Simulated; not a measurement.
CdTe (zinc blende, F-43m) at seven volumes, plane-wave PAW PBEsol, scaled uniformly. One row is withheld.

```
V (Å³/atom)  P (GPa)  gap on the k-mesh (eV)
-----------  -------  ----------------------
31.081          4.90                    0.93
32.105          2.98                    0.83
33.130          1.36                    0.74
34.155          0.01                    0.65
35.179         -1.13                    0.56
36.204             ?                       ?
37.229         -2.89                    0.40
```

Fit the shown pressures and predict the withheld one.

P = (3/2)B₀(x^(7/2) − x^(5/2))[1 + (3/4)(B′ − 4)(x − 1)] with x = (V₀/V)^(2/3). Least squares on the six rows gives V₀ = 34.162 Å³/atom, B₀ = 41.3 GPa, B′ = 4.80. At V = 36.204, x = 0.9620 and P = -2.09 GPa. The run itself gave -2.09 GPa.

Do the same for the gap.

A parabola in y = ln(V/V₀) gives E_g = 0.65 + (-2.9)y + (1)y² eV; at y = 0.0581 that is 0.48 eV. The run gave 0.48 eV.

The cell was relaxed with PBEsol under the symmetry of its start. Spin–orbit coupling is left out wherever it is not named.

Potentials: the later of the program's two PAW sets.
